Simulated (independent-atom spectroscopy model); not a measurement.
**X-ray reflectivity of MoSe₂ / WS₂ / V / Co / GaN**

Calculated: specular X-ray reflectivity by Parratt recursion with Névot-Croce roughness and Henke factors; no beam divergence or background; θ is the grazing angle of incidence, not 2θ. Photon energy 8047.8 eV; layers from the top.

| layer | density (g/cm³) | thickness (nm) | roughness of its top (nm) |
| --- | --- | --- | --- |
| MoSe₂ | 6.7 | 7.55 | 0.31 |
| WS₂ | 7.24 | 13.9 | 0.86 |
| V | 5.42 | 6.57 | 0.72 |
| Co | 7.68 | 26.2 | 0.7 |
| GaN | 6.15 | substrate | 0.65 |

```csv
θ (°),log₁₀ R
0.07,-0.01
0.09,-0.01
0.11,-0.01
0.13,-0.02
0.15,-0.02
0.17,-0.02
0.19,-0.03
0.21,-0.03
0.23,-0.04
0.25,-0.04
0.27,-0.05
0.29,-0.06
0.31,-0.08
0.33,-0.13
0.35,-0.27
0.37,-0.49
0.39,-0.71
0.41,-1.27
0.43,-1.50
0.45,-1.17
0.47,-1.16
0.49,-1.43
0.51,-1.75
0.53,-2.17
0.55,-2.10
0.57,-1.75
0.59,-1.73
0.61,-1.89
0.63,-2.02
0.65,-2.19
0.67,-2.48
0.69,-2.41
0.71,-2.23
0.73,-2.30
0.75,-2.48
0.77,-2.51
0.79,-2.54
0.81,-2.70
0.83,-2.69
0.85,-2.58
```

The reflectivity stays below one half from 0.37° on. Away from its ends the grid shows 4 minima deeper than 0.02 in log₁₀ R, and log₁₀ R is -2.6 at 0.85°.
